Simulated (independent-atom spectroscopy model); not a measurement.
**X-ray reflectivity of GaP / SiO₂ / TiN / MgO**

Simulated: specular X-ray reflectivity by Parratt recursion with Névot-Croce roughness and Henke factors; no beam divergence or background; θ is the grazing angle of incidence, not 2θ. Photon energy 6930.3 eV; layers from the top.

```
layer  density (g/cm³)  thickness (nm)  roughness of its top (nm)
  GaP             4.13            8.91                       0.41
 SiO₂             2.03            49.6                       0.43
  TiN             5.17            5.56                        0.9
  MgO             3.58       substrate                       0.74
```

```csv
θ (°),log₁₀ R
0.07,-0.01
0.09,-0.01
0.11,-0.01
0.13,-0.01
0.15,-0.02
0.17,-0.02
0.19,-0.02
0.21,-0.03
0.23,-0.04
0.25,-0.13
0.27,-0.08
0.29,-1.89
0.31,-0.11
0.33,-0.50
0.35,-0.65
0.37,-0.38
0.39,-0.69
0.41,-1.55
0.43,-0.73
0.45,-0.78
0.47,-1.57
0.49,-1.61
0.51,-1.10
0.53,-1.31
0.55,-2.64
0.57,-1.92
0.59,-1.59
0.61,-1.95
0.63,-3.01
0.65,-2.13
0.67,-2.07
0.69,-2.80
0.71,-2.80
0.73,-2.19
0.75,-2.29
0.77,-3.21
0.79,-2.82
0.81,-2.30
0.83,-2.35
0.85,-2.82
```

The reflectivity stays below one half from 0.33° on. Away from its ends the grid shows 9 minima deeper than 0.02 in log₁₀ R, and log₁₀ R is -2.8 at 0.85°. Above the critical angle this step would barely resolve the fastest fringes.
